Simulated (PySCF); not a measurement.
A molecule has these computed properties:

```
Quantity                                                                                                    Value
-----------------------------------------------------------------------------------------------------  ----------
highest occupied level (PBE0/def2-TZVPD, PySCF; gas phase, geometry B3LYP-D3(BJ)/def2-TZVPD)             -5.83 eV
dipole moment (PBE/def2-TZVPD, PySCF; gas phase, geometry r2SCAN-D4/def2-TZVPD)                            0.15 D
mean static polarisability (PBE/def2-TZVPD, PySCF; gas phase, geometry r2SCAN-D4/def2-TZVPD)           47.8 bohr³
highest occupied level (PBE/def2-TZVPD, PySCF; gas phase, geometry r2SCAN-D4/def2-TZVPD)                 -4.90 eV
mean static polarisability (PBE0/def2-TZVPD, PySCF; gas phase, geometry B3LYP-D3(BJ)/def2-TZVPD)       47.4 bohr³
orbital gap (PBE/def2-TZVPD, PySCF; gas phase, geometry B3LYP-D3(BJ)/def2-TZVPD)                          2.36 eV
dipole moment (PBE0/def2-TZVPD, PySCF; gas phase, geometry B3LYP-D3(BJ)/def2-TZVPD)                        0.10 D
orbital gap (PBE/def2-TZVPD, PySCF; gas phase, geometry r2SCAN-D4/def2-TZVPD)                             2.36 eV
mean static polarisability (CAM-B3LYP/def2-TZVPD, PySCF; gas phase, geometry B3LYP-D3(BJ)/def2-TZVPD)  46.4 bohr³
```

Task: To which candidate do these values belong?
A) HAl (SMILES [AlH])
B) AlBr2 (SMILES [Br][Al][Br], multiplicity 2)
C) AlO (SMILES [O]=[Al], multiplicity 2)
D) AlI2 (SMILES [I][Al][I], multiplicity 2)

Result: A, HAl (SMILES [AlH]). The others differ: AlO (SMILES [O]=[Al], multiplicity 2) has dipole moment 4.36 D (PBE0/def2-TZVPD, PySCF; gas phase, geometry PBE0-D3(BJ)/def2-TZVPD) and dipole moment 4.15 D (PBE/def2-TZVPD, PySCF; gas phase, geometry PBE0-D3(BJ)/def2-TZVPD); AlI2 (SMILES [I][Al][I], multiplicity 2) has dipole moment 0.98 D (PBE/def2-TZVPD, PySCF; gas phase, geometry B3LYP-D3(BJ)/def2-SVP) and mean static polarisability 116 bohr³ (PBE/def2-TZVPD, PySCF; gas phase, geometry B3LYP-D3(BJ)/def2-SVP); AlBr2 (SMILES [Br][Al][Br], multiplicity 2) has dipole moment 1.28 D (PBE/def2-TZVPD, PySCF; gas phase, geometry B3LYP-D3(BJ)/def2-TZVP) and mean static polarisability 81.7 bohr³ (PBE/def2-TZVPD, PySCF; gas phase, geometry B3LYP-D3(BJ)/def2-TZVP).
